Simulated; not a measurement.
The relaxed structure here is a generated cell of W: the first start was made by placing the elements on the sites of a structure type, and the end was not matched to a known phase here, so it may be hypothetical. Known forms of W include space group No. 229.

One stationary structure of W. Space group Pm-3m (No. 221), simple cubic type. Computed with r2SCAN (plane waves to 500 eV, PAW, scalar-relativistic).

Space group Pm-3m (No. 221); a = 2.6272 Å, b = 2.6272 Å, c = 2.6272 Å, α = 90.00°, β = 90.00°, γ = 90.00°

```json
[
 {"atom": "W", "site": "1a", "symmetry": "m-3m", "x": "0.0000", "y": "0.0000", "z": "0.0000"}
]
```

```yaml
volume_per_atom: 18.13 Å³
band_gap: zero (metallic)
Density of states at the Fermi level: about 1.1 states/eV/atom (0.05 eV Fermi–Dirac broadening, 18×18×18 k-mesh)
shortest_distances: W–W 2.63 Å
k-mesh: 18×18×18
```

Band energies at high-symmetry points (eV from the Fermi level; labels of this space group; no spin-orbit coupling), from −5 eV up to 4.6 eV:

```csv
point,energies
Γ,-4.72 -4.72
X,-3.69 -0.87 1.12 1.12
M,-3.13 1.92 1.92
R,-4.02 -4.02 -4.02
```

No spin polarisation in the result.

The run could not lower the symmetry of its start; a shaken copy of this end point relaxes with r2SCAN to Im-3m (No. 229), 1.56 eV/atom lower.
